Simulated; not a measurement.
A starting guess for InSb:

```yaml
crystal:
  lattice:
    - [4.45507, 0.00000, 0.00000]
    - [-2.22753, 3.85820, 0.00000]
    - [0.00000, 0.00000, 6.20927]
  atoms:
    - { symbol: In, position: [0.00000, 0.00000, 0.00000] }
    - { symbol: In, position: [0.00000, 0.00000, 0.50000] }
    - { symbol: Sb, position: [0.33333, 0.66667, 0.25000] }
    - { symbol: Sb, position: [0.66667, 0.33333, 0.75000] }
```

What pressure does plane-wave PAW r²SCAN find here?

6.0 GPa.

Cell and atoms are relaxed under the start's symmetry. What changes?

The volume grows by 6.8 % and the energy changes by -116 meV/atom; space group P6_3/mmc. Structure at the end of this first relaxation, on a coarse k-mesh:
```yaml
crystal:
  lattice:
    - [4.22730, 0.00000, 0.00000]
    - [-2.11365, 3.66095, 0.00000]
    - [0.00000, 0.00000, 7.36626]
  atoms:
    - { symbol: In, position: [0.00000, 0.00000, 0.00000] }
    - { symbol: In, position: [0.00000, 0.00000, 0.50000] }
    - { symbol: Sb, position: [0.33333, 0.66667, 0.25000] }
    - { symbol: Sb, position: [0.66667, 0.33333, 0.75000] }
```

The start of the workflow was typed in or built on a structure type; neither database checked (COD, Materials Project) lists it. It is not the phase usual at ambient conditions (space group No. 216). Symmetry was held in the r²SCAN relaxation; its stability against distortions is not shown here. Spin–orbit coupling is left out wherever it is not named.

Potentials: the later of the program's two PAW sets.
